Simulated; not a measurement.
The cell whose phonons are given is a generated cell of AlNi: the first start was made by placing the elements on the sites of a structure type, and the end was not matched to a known phase here, so it may be hypothetical. Known forms of AlNi include space group No. 221.

Phonons of a relaxed structure of AlNi by density-functional perturbation theory (low response-accuracy setting, no LO–TO term) at Γ and zone-boundary points with q components 0 or ½ of the primitive reciprocal vectors. Level of theory: PBE (plane waves to 420 eV, PAW, scalar-relativistic). Γ-centred k-mesh 20×20×12, Fermi–Dirac smearing 0.05 eV. The values are rounded to 5 cm⁻¹; in metals and narrow-gap cells they move by 10 % and more with mesh and smearing.

```
AlNi
1.0
    2.75869     0.00000     0.00000
   -1.37934     2.38909     0.00000
    0.00000     0.00000     3.81684
Al Ni
1 1
Direct
  0.00000   0.00000   0.00000
  0.66667   0.33333   0.50000
```

Space group P-6m2 (No. 187).

| q | wavenumbers (cm⁻¹; i marks imaginary) |
|---|---|
| Γ | 0 (×3), 215 (×2), 355 |
| M (½, 0, 0) | 125, 165, 200, 265, 300, 405 |
| A (0, 0, ½) | 125 (×2), 180 (×2), 215, 345 |
| L (½, 0, ½) | 145, 150, 195, 255, 320, 400 |

Task: What do these wavenumbers say about the structure?

Result: No instability shows at these points (nothing beyond 15i cm⁻¹, the threshold used here). Other wavevectors were not sampled, so this does not prove stability.

No spin polarisation in the result. A magnetic state may lie lower.
